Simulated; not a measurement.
The cell whose phonons are given is a generated cell of Nb: the first start was made by placing the elements on the sites of a structure type, and the end was not matched to a known phase here, so it may be hypothetical. Known forms of Nb include space group No. 229.

Phonons of a relaxed structure of Nb by density-functional perturbation theory (low response-accuracy setting, no LO–TO term) at Γ and zone-boundary points with q components 0 or ½ of the primitive reciprocal vectors. All values below come from r2SCAN (plane waves to 500 eV, PAW, scalar-relativistic). Γ-centred k-mesh 16×16×16, Fermi–Dirac smearing 0.05 eV. The values are rounded to 5 cm⁻¹; in metals and narrow-gap cells they move by 10 % and more with mesh and smearing.

```
CELL_PARAMETERS angstrom
     -2.59144     2.59144     1.41507
      2.59144    -2.59144     1.41507
      2.59144     2.59144    -1.41507
ATOMIC_POSITIONS crystal
  Nb 0.75000 0.25000 0.50000
  Nb 0.00000 0.00000 0.00000
```

Space group I4₁/amd (No. 141), AFLOW prototype A_tI4_141_a (A5, as in Sn).

**Question.** Is this structure dynamically stable at those wavevectors?

**Answer.** It is dynamically unstable: imaginary modes at M (½, ½, ½) (115i cm⁻¹).

**Question.** Give the phonon wavenumbers.

**Answer.** 
| q | wavenumbers (cm⁻¹; i marks imaginary) |
|---|---|
| Γ | 0 (×3), 130, 240 (×2) |
| N (½, 0, 0) | 50, 135, 160, 205, 220, 255 |
| X (½, ½, 0) | 50 (×2), 155 (×2), 165 (×2) |
| M (½, ½, ½) | 115i (×2), 75 (×2), 240 (×2) |

**Question.** The atoms are displaced along the most unstable mode at M (½, ½, ½) (one member of a degenerate set) (largest move 0.15 Å) and cell and atoms are relaxed. What results?

**Answer.** The pattern moves Nb by 1.00 (largest amplitude of each element, relative to the largest of all) and lowers the symmetry to Pnma (No. 62) in a cell of 4 atoms. On relaxation it does not go back: it reaches Pnma (No. 62), 0.49 eV/atom below the parent; volume -4.0 %.

Space group Pnma (No. 62); a = 5.4036 Å, b = 4.8474 Å, c = 2.7873 Å, α = 90.00°, β = 90.00°, γ = 90.00°

```csv
atom,site,symmetry,x,y,z
Nb,4c,.m.,0.1313,0.2500,0.1496
```

No spin polarisation in the result.
